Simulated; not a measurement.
LiNbO3:
```
LiNbO3
1.0
    2.56711     1.48212     4.60888
   -2.56711     1.48212     4.60888
    0.00000    -2.96425     4.60888
Li Nb O
2 2 6
Direct
  0.70674   0.70674   0.70674
  0.20674   0.20674   0.20674
  0.98909   0.98909   0.98909
  0.48909   0.48909   0.48909
  0.87834   0.26896   0.62749
  0.62749   0.87834   0.26896
  0.26896   0.62749   0.87834
  0.76896   0.37834   0.12749
  0.37834   0.12749   0.76896
  0.12749   0.76896   0.37834
```

Tensor components refer to the Cartesian frame of this cell.

Task: Give the high-frequency dielectric tensor and the Born effective charge tensors of the independent atoms from DFPT, plane-wave PAW PBEsol.

Result: 
ε∞:
```
5.50  0.00  0.00
0.00  5.50  0.00
0.00  0.00  5.31
```
Z* of atom 1 (Li), rows: field, columns: displacement, in e:
```
 1.20   0.25   0.00
-0.25   1.20   0.00
 0.00   0.00   1.03
```
Z* of atom 3 (Nb), rows: field, columns: displacement, in e:
```
 7.25  -1.60   0.00
 1.60   7.25   0.00
 0.00   0.00   6.70
```
Z* of atom 5 (O), rows: field, columns: displacement, in e:
```
-3.20   1.27  -1.52
 1.17  -2.44   1.04
-1.43   1.01  -2.58
```

Space group R3c. Symmetry was held in the PBEsol relaxation. The run is not spin-polarised. Spin–orbit coupling is left out wherever it is not named.

Potentials: the earlier of the program's two PAW sets. The files were generated under PBE; for other functionals the program regenerates the frozen cores, and for LDA and PBEsol the local potential too.
